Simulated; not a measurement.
AuCu3-type EuMn3

Computed with an electronic-structure code (plane waves, PAW, 420 eV cutoff): PBE+U (U_eff = 6 eV on Eu 4f), scalar-relativistic, collinear spin, Γ-centred 4×4×4 mesh, 0.05 eV Gaussian smearing; PAW files: the program's generated set soft_2.

```
Eu Mn
1.0
     4.19926    0.00000    0.00000
     0.00000    4.19926    0.00000
     0.00000    0.00000    4.19926
Eu Mn
1 3
Direct
  0.00000 0.00000 0.00000
  0.00000 0.50000 0.50000
  0.50000 0.50000 0.00000
  0.50000 0.00000 0.50000
```

The cell came from substitution into a structure type; no database entry of this phase was matched, which doesn't show that none exists.

Starting moments (μB, in the order of the atoms): 7.52, -3.89, -3.89, -3.89.

The open shells were started in several ways at this geometry:
- carried from the relaxation
- from atoms, symmetry kept, no search for lower states
- from atoms, default search
- from atoms, wider search

Q: Do they end in different states?

A: No. All 4 end within 0.5 meV/atom, with a gap of zero (metallic), spin moments Eu 6.86; Mn -3.54 μB and occupations Eu1 up: 0.96 0.97 0.97 0.97 0.99 0.99 0.99; Eu1 down: 0.00 0.00 0.00 0.00 0.00 0.00 0.01.

Open d and f shells can converge to several self-consistent states; this is the one that the run reached. These numbers lack spin–orbit coupling. Site moments are of spin, integrated over atomic spheres. The k-mesh is coarse, so small energy differences aren't converged.

Timing: 5 of the runs behind this (inputs of 4 atoms) took 4 to 51 s of wall time each (median 27 s), on 2 threads of Arm Neoverse V2. Launch command: `dft run input.yaml --threads 2 --pin off --max-ram 2662MiB --backend cpu --events-out ev --progress --plain --runs-dir out`. The hosts were shared with other jobs. The program was a development build.
